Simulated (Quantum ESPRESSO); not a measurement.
```
Mg2SSe
1.0
    4.15986     0.00000     0.00000
   -2.07993     3.60254     0.00000
    0.00000     0.00000     6.70192
Mg S Se
2 1 1
Direct
  0.66667   0.33333   0.51001
  0.33333   0.66667   0.98601
  0.66667   0.33333   0.87902
  0.33333   0.66667   0.37496
```
The cell was made here from a computed Materials Project entry: one of 2 Se replaced by S, cell and atoms relaxed (PBE without dispersion, pw.x of a modified build of Quantum ESPRESSO, symmetry kept). The parent is MgSe in P6₃mc; whether this form has been observed was not checked. The swapped cell is a model, not a known phase. Stability against distortions was not tested.

A lattice sum over point charges, one formal value an element (Mg +2, Se -2, S -2), with no Sternheimer factor, costs far less than a self-consistent run. Taken along the main axis of each site's self-consistent tensor, it gives:

```
site          V along that axis, point charges (a.u.)
------------  ---------------------------------------
Mg1 (atom 1)                                   -0.007
Mg2 (atom 2)                                    0.007
S (atom 3)                                     -0.003
Se (atom 4)                                     0.003
```

Q: How do the values of PBE PAW (JTH datasets; density from pw.x of Quantum ESPRESSO, gradients reconstructed from it by a script) compare?

A: 
```json
[
 {"site": "Mg1", "Vzz, PAW (a.u.)": "-0.020", "PAW over point charges": "2.8"},
 {"site": "Mg2", "Vzz, PAW (a.u.)": "0.038", "PAW over point charges": "5.2"},
 {"site": "S", "Vzz, PAW (a.u.)": "-0.117", "PAW over point charges": "35"},
 {"site": "Se", "Vzz, PAW (a.u.)": "0.250", "PAW over point charges": "82"}
]
```
  Cores are frozen. Against all-electron runs on small test molecules, this scheme's |Vzz| missed by −3 % on S. Mg, Se had no test against all-electron runs.
